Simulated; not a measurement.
## What settings do to one calculation: a Cl vacancy at the face of a (001) slab of diamond Si, 14.9 Å thick as cut, ended by Cl

unnamed code (PAW, plane waves), atoms fixed. The base input:

```yaml
crystal:
  lattice:
    - [5.432790, 5.432790, 0.000000]
    - [-5.432790, 5.432790, 0.000000]
    - [0.000000, 0.000000, 30.440171]
  atoms:
    - { symbol: Si, position: [0.992150, 0.097561, 0.249134] }
    - { symbol: Si, position: [0.991993, 0.999226, 0.428294] }
    - { symbol: Si, position: [0.012414, 0.010127, 0.611154] }
    - { symbol: Si, position: [0.471281, 0.404834, 0.253097] }
    - { symbol: Si, position: [0.489994, 0.500723, 0.433154] }
    - { symbol: Si, position: [0.526357, 0.493929, 0.613388] }
    - { symbol: Si, position: [0.247240, 0.991053, 0.301232] }
    - { symbol: Si, position: [0.273115, 0.993815, 0.477773] }
    - { symbol: Si, position: [0.275858, 0.990824, 0.658514] }
    - { symbol: Si, position: [0.754722, 0.483532, 0.296480] }
    - { symbol: Si, position: [0.749329, 0.501331, 0.477382] }
    - { symbol: Si, position: [0.743106, 0.491276, 0.654397] }
    - { symbol: Si, position: [0.982510, 0.385780, 0.258949] }
    - { symbol: Si, position: [0.025463, 0.514085, 0.433373] }
    - { symbol: Si, position: [0.988984, 0.509986, 0.622365] }
    - { symbol: Si, position: [0.489364, 0.090515, 0.252890] }
    - { symbol: Si, position: [0.489675, 0.005504, 0.434041] }
    - { symbol: Si, position: [0.500030, 0.995072, 0.611532] }
    - { symbol: Si, position: [0.244165, 0.512145, 0.294661] }
    - { symbol: Si, position: [0.231450, 0.514725, 0.478529] }
    - { symbol: Si, position: [0.265578, 0.508218, 0.661006] }
    - { symbol: Si, position: [0.759851, 0.003772, 0.296515] }
    - { symbol: Si, position: [0.723900, 0.015081, 0.480489] }
    - { symbol: Si, position: [0.742651, 0.016127, 0.655145] }
    - { symbol: Si, position: [0.250554, 0.757494, 0.344065] }
    - { symbol: Si, position: [0.240776, 0.766822, 0.517342] }
    - { symbol: Si, position: [0.245303, 0.755602, 0.703016] }
    - { symbol: Si, position: [0.759688, 0.262732, 0.343527] }
    - { symbol: Si, position: [0.754081, 0.252808, 0.523595] }
    - { symbol: Si, position: [0.742994, 0.274696, 0.695909] }
    - { symbol: Si, position: [0.014362, 0.259892, 0.390736] }
    - { symbol: Si, position: [0.999677, 0.250784, 0.570116] }
    - { symbol: Si, position: [0.008797, 0.158279, 0.740915] }
    - { symbol: Si, position: [0.490114, 0.762214, 0.389469] }
    - { symbol: Si, position: [0.517024, 0.746831, 0.560124] }
    - { symbol: Si, position: [0.494571, 0.649795, 0.748103], spin: 0.5 }
    - { symbol: Si, position: [0.238167, 0.253113, 0.347874] }
    - { symbol: Si, position: [0.246612, 0.249203, 0.524851] }
    - { symbol: Si, position: [0.274518, 0.261613, 0.700299] }
    - { symbol: Si, position: [0.743663, 0.758003, 0.349629] }
    - { symbol: Si, position: [0.757326, 0.766044, 0.524630] }
    - { symbol: Si, position: [0.728403, 0.735963, 0.703447] }
    - { symbol: Si, position: [0.997061, 0.758039, 0.384738] }
    - { symbol: Si, position: [0.998514, 0.746917, 0.561711] }
    - { symbol: Si, position: [0.011210, 0.865840, 0.741283] }
    - { symbol: Si, position: [0.513602, 0.254257, 0.389514] }
    - { symbol: Si, position: [0.504132, 0.264901, 0.572380] }
    - { symbol: Si, position: [0.514582, 0.338112, 0.743949] }
    - { symbol: Cl, position: [0.991880, 0.887898, 0.210458] }
    - { symbol: Cl, position: [0.499767, 0.622726, 0.213701] }
    - { symbol: Cl, position: [0.009023, 0.616990, 0.213990] }
    - { symbol: Cl, position: [0.499233, 0.890481, 0.214833] }
    - { symbol: Cl, position: [0.998118, 0.383514, 0.778212] }
    - { symbol: Cl, position: [0.002768, 0.597976, 0.784224] }
    - { symbol: Cl, position: [0.506254, 0.090575, 0.780829], spin: 0.5 }
kpoints:
  mp_grid: { grid: [2, 2, 1] }
hamiltonian:
  xc: pbesol
magnetization:
  spin_polarized: true
scf:
  occupations: { method: fermi_dirac, width: 0.01 }
output:
  forces: true
  eigenvalues: true
  stress: true
  populations: true
  write_density: true
  write_potential: true
  elf: true
  volumetric_format: npy
```

Command:

```sh
dft run in.yaml --threads 2 --pin off --max-ram 20900MiB --runs-dir r --events-out ev --progress --plain --backend cuda --devices 0, --max-vram 18GiB
```

It converged in 25 iterations and 20 s of wall time on one NVIDIA H100 with 2 processor threads, on a host shared with other runs; peak host memory 1.6 GiB; largest force component 14.45 eV/Å, pressure 3.09 GPa. The cutoff was the default, 420 eV. The base isn't a converged reference: it has few k points, and its atoms are unrelaxed, some of them close together. Each run below changes the keys shown and caps the iterations.

| run | changed | ending | iterations | free energy less the base (meV per atom) | rms change of forces (eV/Å) | change of pressure (GPa) | wall time (s, shared host) |
| --- | --- | --- | --- | --- | --- | --- | --- |
| 1 | xc rpbe, max_iter 60 | converged | 33 | other zero | 0.208 | 2.15 | 22 GPU |
| 2 | xc_grid 3 (2 is the default), max_iter 60 | converged | 25 | 0.0 | 0.000 | 0.00 | 18 GPU |
| 3 | mixing beta 0.4, occupations tetrahedron, max_iter 60, total_charge 1 | converged | 57 | other zero | 0.180 | 0.01 | 27 GPU |
| 4 | ecutwfc 120 eV, mixing beta 0.6, max_iter 60 | converged | 24 | 955.7 | 0.458 | 2.10 | 17 GPU |
| 5 | ecutrho_ratio 1, max_iter 60 | converged | 30 | -19.9 | 0.035 | 0.40 | 17 GPU |
| 6 | max_iter 70, total_charge 6 | converged | 32 | other zero | 0.795 | 0.12 | 25 GPU |
| 7 | mixing algorithm anderson, max_iter 60 | converged | 23 | 0.0 | 0.000 | 0.00 | 17 GPU |
| 8 | width 1.0 eV, max_iter 70 | converged | 14 | -550.4 | 0.827 | 1.81 | 11 GPU |

«Other zero»: another functional, charge or dispersion term moves the zero of energy, so the difference says nothing of accuracy.

Q: Which changes leave the result alone, and which of the same physical model moves the forces most?

A: The forces move by under 0.002 eV/Å in runs 2, 7. Run 8 (width 1.0 eV, max_iter 70) moves them most among the runs with the same functional, charge and dispersion term, by 0.827 eV/Å.
